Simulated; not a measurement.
TbO2:
```xyz
6
Lattice="1.8610 1.0745 6.0709 -1.8610 1.0745 6.0709 0.0000 -2.1489 6.0709" Properties=species:S:1:pos:R:3 pbc="T T T"
Tb     0.0000     0.0000     0.0000
O      0.0000     0.0000     6.8294
O      0.0000     0.0000     2.2769
Tb     0.0000     0.0000     9.1063
O      0.0000     0.0000    15.9358
O      0.0000     0.0000    11.3832
```
Starting moments (μB, in the order of the atoms Tb O O Tb O O): 6.1 0.2 -0.2 -6.1 -0.2 0.2.

This is the r²SCAN-relaxed structure.

**Question.** All from the unnamed program at the r²SCAN level (PAW), unless another level is named. Predict the electron effective mass.

**Answer.** 2.1, 13, 13 mₑ (principal values).

**Question.** Predict the band gap.

**Answer.** 1.09 eV (indirect).

**Question.** What about the conduction-band minimum?

**Answer.** at L (3 equivalent valleys).

Space group Fm-3m (fluorite). The workflow started from an entry of the Crystallography Open Database (COD). Its standing as an ambient phase is unchecked. The r²SCAN relaxation kept the symmetry of its start, as lowered by the spin order; its stability against distortions is not shown here. Spin order of the final state: antiferromagnetic, chosen from 3 collinear starts compared on coarse meshes (ties went to the first, and starts can fall back to one state), not a proven ground state. Caveat: open 4f shells can settle in a state that is not the lowest. Other orbital occupations within this spin state were not tried. No Hubbard U is applied. Point labels and valley counts follow the cell and symmetry of the run, lower than the named group. Scalar-relativistic: spin–orbit coupling is off unless named, which matters more the heavier the elements.

Potentials: the later of the program's two PAW sets.
